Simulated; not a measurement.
TiPbO3 (cubic perovskite)

```
CELL_PARAMETERS angstrom
      3.96648     0.00000     0.00000
      0.00000     3.96648     0.00000
      0.00000     0.00000     3.96648
ATOMIC_POSITIONS crystal
  Pb 0.00000 0.00000 0.00000
  Ti 0.50000 0.50000 0.50000
  O  0.00000 0.50000 0.50000
  O  0.50000 0.50000 0.00000
  O  0.50000 0.00000 0.50000
```

In each cell atom 3 (O, nearest neighbour Ti at 1.983 Å; its periodic images, 4.0 Å or more away, move with it) moves by s·(-1.000, 0.000, 0.000) (towards the nearest neighbour), the rest being held.

Computed with PBE (plane waves to 420 eV, PAW, scalar-relativistic). k mesh 7×7×7 (Γ-centred), Fermi-Dirac smearing 0.05 eV. E stands for the smeared free energy. Left out: 4 of 11 points, with atoms too close for the PAW data. Spin-orbit coupling is left out, though Pb is heavy. This is a high-temperature form of TiPbO3. TiPbO3 is run without spin polarisation. TiPbO3 was relaxed with its symmetry unable to fall. ΔE is measured from the undisplaced structure.

Successive frames, forces in eV/Å:

| frame | ΔE (eV/cell) | F on Pb1 | F on Ti2 | F on O3 | F on O4 | F on O5 |
|---|---|---|---|---|---|---|
| s = -0.080 Å | 0.0244 | (0.057, 0.000, 0.000) | (-0.171, 0.000, 0.000) | (-0.631, 0.000, 0.000) | (0.373, 0.000, 0.000) | (0.373, 0.000, 0.000) |
| s = 0.000 Å | 0.0000 | (0.000, 0.000, 0.000) | (0.000, 0.000, 0.000) | (0.000, 0.000, 0.000) | (0.000, 0.000, 0.000) | (0.000, 0.000, 0.000) |
| s = 0.080 Å | 0.0244 | (-0.057, 0.000, 0.000) | (0.171, 0.000, 0.000) | (0.631, 0.000, 0.000) | (-0.373, 0.000, 0.000) | (-0.373, 0.000, 0.000) |

**Question.** What are the energy and the forces in the next frame, s = 0.160 Å?

**Answer.** ΔE (eV/cell) = 0.1079.

```csv
atom,Fx,Fy,Fz
Pb1,-0.103,0.000,0.000
Ti2,0.041,0.000,0.000
O3,1.521,0.000,0.000
O4,-0.729,0.000,0.000
O5,-0.729,0.000,0.000
```

(For displaced atoms, the force is minus the slope of the energy, and its curvature is a force constant, which sets phonon frequencies.)
